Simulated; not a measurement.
Al2O3:
```cif
data_Al8O12
_chemical_formula_sum 'Al8 O12'
_space_group_name_H-M_alt 'Cc'
_space_group_IT_number 9
_space_group_name_Hall 'C -2yc'
_cell_length_a 9.82409
_cell_length_b 5.52982
_cell_length_c 5.69818
_cell_angle_alpha 90.000
_cell_angle_beta 122.861
_cell_angle_gamma 90.000
loop_
_atom_site_label
_atom_site_type_symbol
_atom_site_symmetry_multiplicity
_atom_site_Wyckoff_symbol
_atom_site_fract_x
_atom_site_fract_y
_atom_site_fract_z
_atom_site_occupancy
Al1 Al 4 a 0.08225 0.07646 0.51739 1
Al2 Al 4 a 0.24391 0.55567 0.49222 1
O1 O 4 a 0.16223 0.14301 0.88474 1
O2 O 4 a 0.37270 0.49630 0.36354 1
O3 O 4 a 0.09741 0.33665 0.36715 1
```
(The calculation used a cell of 10 atoms; values per cell refer to that cell.)

Relaxed at zero pressure with PBE in a plane-wave PAW code.

The volume is lowered by 6 % and shape and atoms relax at that volume. What pressure results, and how do the axes share the change?

5.5 GPa; a -3.4 %, b -0.8 %, c -1.3 %; the energy rises by 14 meV/atom.

The gap sampled on the k-mesh is 3.94 eV before. And after?

4.08 eV.

Give the new structure.


Space group Cc (No. 9); a = 9.4928 Å, b = 5.4859 Å, c = 5.6249 Å, α = 90.00°, β = 123.44°, γ = 90.00°

```json
[
 {"atom": "Al", "site": "4a", "symmetry": "1", "x": "0.4148", "y": "0.5838", "z": "0.4869"},
 {"atom": "Al", "site": "4a", "symmetry": "1", "x": "0.2576", "y": "0.0633", "z": "0.5076"},
 {"atom": "O", "site": "4a", "symmetry": "1", "x": "0.3269", "y": "0.6299", "z": "0.1119"},
 {"atom": "O", "site": "4a", "symmetry": "1", "x": "0.1259", "y": "0.0143", "z": "0.1319"},
 {"atom": "O", "site": "4a", "symmetry": "1", "x": "0.4164", "y": "0.1447", "z": "0.1367"}
]
```

The phase is kept; no other phase was compared at this pressure.

The start of the workflow was typed in or built on a structure type; neither database checked (COD, Materials Project) lists it. It is not the phase usual at ambient conditions (space group No. 167). The cell was relaxed with PBE under the symmetry of its start; whether a distortion lowers the energy is not shown.

Potentials: the earlier of the program's two PAW sets.
